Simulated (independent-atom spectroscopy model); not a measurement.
# TlSn₂Br₅: ion backscattering

Material: TlSn₂Br₅, density 5.386 g/cm³ (from a DFT-relaxed cell). Calculated for a thin film: kinematic factor at the mean atomic weight, Rutherford cross section in the laboratory frame with L'Ecuyer screening, area = atoms × cross section. Energy loss, isotope splitting and nuclear resonances are left out, resolution is ideal, and atoms about as light as the ion give no peak.

Input settings:

```yaml
task: "rbs"
elements: ["Tl", "Sn", "Br"]
counts: [1, 2, 5]
density: 5.386   # g/cm^3
ion: "H"
ion_energy: 0.2   # MeV
scattering_angle: 170   # deg
```

Conditions: 0.2 MeV ¹H ions, scattering angle 170°.

| energy (keV) | assignment | relative intensity | kinematic factor | cross section (b/sr) |
| --- | --- | --- | --- | --- |
| 190.2 | Br | 99.2 | 0.9512 | 39.1 |
| 193.4 | Sn | 79.6 | 0.9669 | 78.5 |
| 196.1 | Tl | 100.0 | 0.9806 | 197 |

Q: How do the shares of the listed intensity compare with the atomic fractions?

A: Tl: 35.9 % of the intensity, 12.5 % of the atoms; Br: 35.6 % of the intensity, 62.5 % of the atoms; Sn: 28.5 % of the intensity, 25.0 % of the atoms. The Rutherford cross section grows roughly as Z².
